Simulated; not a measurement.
Li₂Se (anti-fluorite, Fm-3m), a = b = c = 5.9854 Å, α = β = γ = 90.00°; the cell used has 3 atoms.

Relaxed with r²SCAN.

Problem. Decompose the optical modes at the zone centre into irreducible representations, and say which are infrared and Raman allowed.

Solution. Point group m-3m: Γ_opt = T1u + T2g. Infrared: T1u. Raman: T2g.

Problem. Assign frequencies (DFPT, r²SCAN (plane waves, PAW); without the LO–TO term).

Solution. T1u 283, T2g 350 cm⁻¹.

The r²SCAN relaxation kept the symmetry of its start; phonons on a q-mesh show no instability.

Potentials: the later of the program's two PAW sets.
